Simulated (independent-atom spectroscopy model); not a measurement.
# Angle-resolved photoemission from 8.3 nm Ga₂O₃ on Si

Model calculation of the angle-resolved photoelectron peak ratio of a uniform film on a substrate, with effective attenuation lengths from TPP-2M inelastic mean free paths (nominal band gaps) corrected for elastic scattering by the single-scattering albedo, Dirac-Hartree-Slater cross sections, magic-angle geometry in the dipole approximation. Angles are from the surface normal. Film Ga₂O₃ (5.85 g/cm³) on Si (2.33 g/cm³), photon energy 9251.7 eV, peaks Ga 2s (film) and Si 1s (substrate).

Attenuation lengths: 9.67 nm for the film peak in the film, 9.09 nm for the substrate peak in the film and 12.1 nm in the substrate.

The ratio is R = R∞·[1 − exp(−d/(L_f cos θ))]/exp(−d/(L_s cos θ)), with L_f and L_s the first two lengths and R∞ = 0.7226 the ratio of the bulk signals, which holds the third.

| emission angle (°) | film/substrate ratio |
| --- | --- |
| 0 | 1.04 |
| 10 | 1.06 |
| 20 | 1.14 |
| 30 | 1.30 |
| 40 | 1.60 |
| 45 | 1.85 |
| 50 | 2.21 |
| 55 | 2.76 |
